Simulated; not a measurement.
# GdPd₃ (AuCu3-type structure)

The computed numbers are results of PBE+U (U_eff = 6 eV on Gd 4f), scalar-relativistic (collinear spin) in a plane-wave PAW code at 420 eV, Γ-centred 8×8×8 mesh, 0.05 eV Gaussian smearing. The datasets are the program's generated set soft_2.

```xyz
4
Lattice="4.1546 0.0000 0.0000 0.0000 4.1546 0.0000 0.0000 0.0000 4.1546" Properties=species:S:1:pos:R:3 pbc="T T T"
Gd    0.0000    0.0000    0.0000
Pd    0.0000    2.0773    2.0773
Pd    2.0773    2.0773    0.0000
Pd    2.0773    0.0000    2.0773
```

The start was a prototype's sites filled with these elements; the Crystallography Open Database holds the compound in this structure.

The geometry is fixed. Moments are started on Gd in several ways. q is the propagation vector of an order in a doubled cell, in units of this cell's reciprocal vectors; doubled cells take an equivalent mesh or are counted from a ferromagnetic run in the same cell, unless said otherwise. Energies count from the first row, the state in which the cell was relaxed.

The starts:
- ferromagnetic
- no spin polarisation
- antiparallel, q = (0, 0, 1/2)
- antiparallel, q = (0, 1/2, 1/2)
- antiparallel, q = (1/2, 1/2, 1/2)

(1) Which start ends lowest?

Answer:

(1) Lowest, alike within 0.5 meV/atom: antiparallel, q = (0, 0, 1/2); antiparallel, q = (0, 1/2, 1/2); antiparallel, q = (1/2, 1/2, 1/2), though «ferromagnetic» lies within 1.2 meV/atom, too near to part.

| start | largest typed moment (μB) | ΔE (meV/atom) | gap on the mesh (eV) | P (GPa) | final spin moments (μB) |
| --- | --- | --- | --- | --- | --- |
| ferromagnetic | 7.72* | 0.0 | metal | 0.0 | Gd 7.02 |
| no spin polarisation | 0.00 | 2662.2 | metal | 1.5 | none |
| antiparallel, q = (0, 0, 1/2) | 7.00* | -1.0 | metal | -0.1 | Gd 7.03, -7.03 |
| antiparallel, q = (0, 1/2, 1/2) | 7.00* | -1.2 | metal | -0.1 | Gd 7.03, -7.03 |
| antiparallel, q = (1/2, 1/2, 1/2) | 7.00* | -0.9 | metal | 0.0 | Gd 7.03, -7.03 |

A star marks runs that didn't start from the typed moments alone: they went on from the state of an earlier run.


The row without spin polarisation prices the pairing of the open shell's electrons, in one of several fillings that the shell can take under U, not a magnetic ordering energy.

Only orders that fit these small cells were tried, so the real crystal's order may be another.

No spin–orbit coupling, a notable omission for heavy elements. Site moments are of spin, integrated over atomic spheres.

Cost: 7 of the runs behind this (inputs of 4 to 8 atoms) took 1.5 to 7.7 s of wall time each (median 3.4 s), on 4 threads of AMD EPYC 9R45 (Zen 5). Launch command: `dft run input.yaml --threads 4 --pin off --max-ram 7168MiB --backend cpu --events-out ev --progress --plain --runs-dir out`. The hosts were shared with other jobs. The program was a development build.
